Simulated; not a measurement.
Relaxed-ion elastic tensor of SiO$_{2}$ in space group Fd-3m (No. 227; Si on 8a, O on 16c) in GPa (Voigt order), LDA (plane waves, PAW); density 1.99 g/cm³, 16.74 Å³ per atom.

```tsv
	1	2	3	4	5	6
1	195	136	136	0.0	0.0	0.0
2	136	195	136	0.0	0.0	0.0
3	136	136	195	0.0	0.0	0.0
4	0.0	0.0	0.0	82.0	0.0	0.0
5	0.0	0.0	0.0	0.0	82.0	0.0
6	0.0	0.0	0.0	0.0	0.0	82.0
```

Is the crystal mechanically stable?

Yes: the smallest eigenvalue of C is 58.5 GPa.

Work out the Voigt, Reuss and Hill averages.

K_V = 156, K_R = 156, K_H = 156; G_V = 60.9, G_R = 47.6, G_H = 54.3 GPa.

Give Young's modulus, Poisson's ratio, Pugh's ratio and the universal anisotropy index.

E = 9KG/(3K + G) = 146 GPa; ν = 0.34; K/G = 2.87 (ductile by the Pugh limit of 1.75); A_U = 5G_V/G_R + K_V/K_R − 6 = 1.39.

Estimate the sound speeds and the Debye temperature.

v_l = √((K + 4G/3)/ρ) = 10700 m/s, v_t = √(G/ρ) = 5230 m/s, mean 5870 m/s; Θ = (h/k)(3n/4πV)^(1/3) v_m = 683 K.

Give the Zener ratio and Young's modulus along [100], [110] and [111].

A = 2C44/(C11 − C12) = 2.80; 1/E = S11 − 2(S11 − S12 − S44/2)Γ with Γ = 0, 1/4, 1/3 gives 82.6, 151, 209 GPa.

Solve the Christoffel equation for the three sound speeds along [100], [110], [111].

Eigenvalues of C_ijkl n_j n_l equal ρv². In km/s, slowest first: [100] 6.42, 6.42, 9.91; [110] 3.84, 6.42, 11.17; [111] 4.85, 4.85, 11.56.

This is a known high-temperature phase of the composition, computed here at zero pressure and temperature. The LDA relaxation kept the symmetry of its start. At this level the phase is dynamically unstable (imaginary phonons).

Potentials: the later of the program's two PAW sets.
